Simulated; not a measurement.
# How the vibrations of Au change with volume

Method: DFT LDA, scalar-relativistic, plane waves, PAW. Cutoff 420 eV, 18×18×10 k-points (Γ-centred), Fermi-Dirac smearing of 0.15 eV. No spin polarisation. Phonons by linear response, acoustic sum rule imposed.

The cell, relaxed at this level:
```
Au
1.0
     2.83697    0.00000    0.00000
    -1.41849    2.45689    0.00000
     0.00000    0.00000    4.76185
Au
2
Direct
  0.33333 0.66667 0.75000
  0.66667 0.33333 0.25000
```

In a metal, frequencies depend on the k mesh and the smearing, soft modes most. Spin–orbit coupling is left out, which can shift energies with elements as heavy as these.

Cells at 0.98 and 1.02 times the equilibrium volume were relaxed in shape and atoms as far as symmetry leaves them free; γ = −d ln ν / d ln V, modes matched by rank.

Problem. Give the optical frequencies at Γ (cm⁻¹) at the three volumes and the mode Grüneisen parameters.

Solution.
| 0.98 V | V | 1.02 V | γ | degeneracy |
| --- | --- | --- | --- | --- |
| 43 | 40 | 36 | 4.79 | 2 |
| 162 | 152 | 142 | 3.22 | 1 |

Problem. What pressures hold the two strained cells, and what bulk modulus follows?

Solution. 4.09 GPa at 0.98 V and -3.57 GPa at 1.02 V, so B = −dP/d ln V ≈ 192 GPa.

This form isn't the element's structure at ambient conditions.

Cost: 6 runs of about 7.5 core-minutes in all, on Arm Neoverse V1 (shared hosts).